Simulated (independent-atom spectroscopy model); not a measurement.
# SmGe₂Ir₂: electron backscattering and penetration

Material: SmGe₂Ir₂, density 12.495 g/cm³ (from a DFT-relaxed cell). Monte Carlo simulation with 6000 electron tracks, free-atom Dirac elastic cross sections and the Joy-Luo stopping power; no straggling, secondaries or channelling.

Input settings:

```yaml
task: "sem"
elements: ["Sm", "Ge", "Ir"]
counts: [1, 2, 2]
density: 12.495   # g/cm^3
beam_energy: [5, 7, 20]   # keV
tilt: 60   # deg
```

Beam tilt 60° from the normal.

```tsv
beam (keV)	backscatter coefficient	mean exit energy / beam energy	depth holding 99 % of tracks (nm)	median deposition depth (nm)	radius holding 90 % of exits (nm)
5	0.58	0.79	86	21	50
7	0.59	0.80	140	35	83
20	0.61	0.82	710	180	400
```

Run: 0.85 s of CPU time on 1 thread of Intel(R) Xeon(R) Processor @ 2.60GHz (shared host), peak memory 0.87 GiB.
